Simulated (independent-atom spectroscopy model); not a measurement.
X-ray reflectivity of Hf / Fe / Ti / Si

Calculated: specular X-ray reflectivity by Parratt recursion with Névot-Croce roughness and Henke factors; no beam divergence or background; θ is the grazing angle of incidence, not 2θ. Photon energy 8047.8 eV; layers from the top.

```csv
layer,density (g/cm³),thickness (nm),roughness of its top (nm)
Hf,13.07,37.4,0.61
Fe,7.36,6.83,0.94
Ti,4.5,44,0.47
Si,2.33,substrate,0.87
```

```csv
θ (°),log₁₀ R
0.06,-0.01
0.07,-0.01
0.08,-0.01
0.09,-0.01
0.1,-0.02
0.11,-0.02
0.12,-0.02
0.13,-0.02
0.14,-0.02
0.15,-0.03
0.16,-0.03
0.17,-0.03
0.18,-0.03
0.19,-0.03
0.2,-0.04
0.21,-0.04
0.22,-0.04
0.23,-0.04
0.24,-0.05
0.25,-0.05
0.26,-0.05
0.27,-0.05
0.28,-0.06
0.29,-0.06
0.3,-0.06
0.31,-0.07
0.32,-0.07
0.33,-0.08
0.34,-0.08
0.35,-0.09
0.36,-0.10
0.37,-0.10
0.38,-0.11
0.39,-0.12
0.4,-0.14
0.41,-0.15
0.42,-0.18
0.43,-0.21
0.44,-0.26
0.45,-0.35
0.46,-0.46
0.47,-0.57
0.48,-0.65
0.49,-0.76
0.5,-0.87
0.51,-0.97
0.52,-1.02
0.53,-1.03
0.54,-1.07
0.55,-1.16
0.56,-1.25
0.57,-1.35
0.58,-1.45
0.59,-1.48
0.6,-1.42
0.61,-1.39
0.62,-1.44
0.63,-1.54
0.64,-1.65
0.65,-1.79
```

The reflectivity stays below one half from 0.45° on. Away from its ends the grid shows 1 minimum deeper than 0.02 in log₁₀ R, and log₁₀ R is -1.8 at 0.65°.
